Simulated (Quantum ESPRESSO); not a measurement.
Sr2TaGaO6, space group I4/m (No. 87):

```xyz
10
Lattice="-2.7858 2.7858 3.9709 2.7858 -2.7858 3.9709 2.7858 2.7858 -3.9709" Properties=species:S:1:pos:R:3 pbc="T T T"
Sr     0.0000     2.7858     1.9854
Sr     2.7858     0.0000     1.9854
Ta     0.0000     0.0000     3.9709
Ga     0.0000     0.0000     0.0000
O      1.2376     1.5482     3.9709
O      1.5483     1.2376     0.0000
O      1.2376     4.0234     0.0000
O      1.5482    -1.2376     3.9709
O      0.0000     0.0000     1.9872
O      0.0000     0.0000     5.9546
```
The geometry is a computed Materials Project entry, not a measured one. It is Sr2TaGaO6 in I4/m; whether this form has been observed was not checked. Stability against distortions was not tested. The run has no spin polarisation.

```tsv
site	Wyckoff letter	site symmetry
Sr	d	-4
Ta	b	4/m
Ga	a	4/m
O1	h	m
O2	e	4
```

Cores are frozen. Against all-electron runs on small test molecules, this scheme's |Vzz| missed by −8 % on Ga, −2 to +6 % on O. Sr, Ta had no test against all-electron runs. Spin–orbit coupling is left out, a limit on Ta.

**Question.** Where does symmetry force the field gradient to vanish or to be axial, and what does a PBE PAW density (pw.x of a modified build of Quantum ESPRESSO, JTH datasets) with the all-electron reconstruction of Petrilli and co-workers give?

**Answer.** 
```
site                                by symmetry  Vzz (a.u.)   η_Q
----  -----------------------------------------  ----------  ----
Sr    axial, η = 0 (an axis of order 3 or more)      -0.214  0.00
Ta    axial, η = 0 (an axis of order 3 or more)       0.093  0.00
Ga    axial, η = 0 (an axis of order 3 or more)       0.032  0.00
O1                                    η is free       0.375  0.07
O2    axial, η = 0 (an axis of order 3 or more)       0.355  0.00
```
